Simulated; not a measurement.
## NMR crystallography of InAs with Sb replacing As: given against relaxed positions

Start: a supercell of InAs (zinc blende type, F-43m) built from a COD entry (the entry's cell lengths or inner coordinates differ somewhat from later room-temperature determinations), with all atoms left at the host's positions.

Space group F-43m (No. 216); a = 18.1080 Å.

| site | Wyckoff | site symmetry | x | y | z |
| --- | --- | --- | --- | --- | --- |
| In1 | 16e | .3m | 0.4167 | 0.0833 | 0.4167 |
| In3 | 24g | 2.mm | 0.7500 | 0.0833 | 0.7500 |
| In5 | 48h | ..m | 0.7500 | 0.9167 | 0.5833 |
| In14 | 4d | -43m | 0.7500 | 0.7500 | 0.7500 |
| In18 | 16e | .3m | 0.0833 | 0.5833 | 0.9167 |
| Sb | 4a | -43m | 0.5000 | 0.0000 | 0.5000 |
| As29 | 48h | ..m | 0.6667 | 0.0000 | 0.6667 |
| As32 | 16e | .3m | 0.8333 | 0.8333 | 0.6667 |
| As36 | 16e | .3m | 0.1667 | 0.6667 | 0.8333 |
| As42 | 24f | 2.mm | 0.0000 | 0.6667 | 0.0000 |

One atom of each set is listed; the run and its k-mesh use a cell of 54 atoms with edges of 12.80, 12.80, 12.80 Å.

Method: Kohn–Sham DFT, PBE, plane waves and PAW, scalar-relativistic, 420 eV cutoff, Γ-centred 2×2×2 k-points, Fermi–Dirac smearing 0.01 eV.

The largest force at the start is 1.4 eV/Å. Relaxing the ions at fixed cell moves them by 0.127 Å at most (atom 2, In) and 0.037 Å rms.

```
site  moved (Å)              first shell before               first shell after  V_zz before (10²¹ V/m²)  η before
 In1      0.127  1 Sb at 2.61 Å, 3 As at 2.61 Å  3 As at 2.60 Å, 1 Sb at 2.74 Å                    -4.03      0.00
 In3      0.001                  4 As at 2.61 Å             4 As at 2.60–2.61 Å                    0.048      0.01
 In5      0.006                  4 As at 2.61 Å                  4 As at 2.61 Å                    0.049      0.51
In18      0.004                  4 As at 2.61 Å                  4 As at 2.61 Å                   -0.011      0.00
  Sb      0.000                  4 In at 2.61 Å                  4 In at 2.74 Å                     0.00         –
As29      0.026                  4 In at 2.61 Å             4 In at 2.60–2.61 Å                    -0.35      0.19
As32      0.000                  4 In at 2.61 Å                  4 In at 2.61 Å                   -0.043      0.00
As36      0.003                  4 In at 2.61 Å                  4 In at 2.61 Å                   -0.015      0.00
As42      0.004                  4 In at 2.61 Å                  4 In at 2.61 Å                   -0.029      0.72
```

(1) What are V_zz and η after the relaxation?

Answers

(1) 

```csv
site,V_zz after,η after,change of V_zz
In1,0.36,0.00,+4.39
In3,0.86,0.23,+0.81
In5,-0.29,0.65,–
In18,-0.18,0.00,-0.17
Sb,0.00,–,0.00
As29,-1.45,0.33,-1.10
As32,0.064,0.00,+0.11
As36,0.21,0.00,+0.23
As42,0.041,0.10,–
```

The largest change of V_zz along a kept axis is on In1, from -4.03 to 0.36. Small gradients that grow severalfold: As29 (-0.35 to -1.45). V_zz changes sign on In1 (same axis), As32 (same axis). On In5, As42 the largest principal value lies along another axis in the second run, so the two V_zz can't be compared directly. Other sites without a gradient aren't listed.

The run isn't spin-polarised, and a state with spin may lie lower. The defect repeats with the cell of 54 atoms, so it feels its images: sites between two images don't show the values beside a lone defect, and zeros or small values of η there can come from the images' arrangement. The defect cell has no gap above 0.1 eV on its mesh, so the values can hang on the smearing and the k-mesh. Without spin–orbit coupling (the program notes it for In and Sb) the gradients can shift by some per cent, and by up to a factor of two, as the program warns.
Before: The neighbours have not yet relaxed around the defect (largest force 1.4 eV/Å), so a real crystal will differ.
After: The relaxation keeps the site symmetry -43m of the start, so the impurity can't leave its site; a distortion that would localise the partly filled state isn't explored.

Of two timed runs behind this (inputs of 54 atoms), the shorter took 50 s of wall time and the longer 2.3 min, on 4 threads of AMD EPYC 9R14 (Zen 4). Launch command: `dft run input.yaml --threads 4 --pin off --max-ram 10240MiB --backend cpu --events-out ev --progress --plain --runs-dir out`. The machines were shared, so the times are rough. The program was a development build.
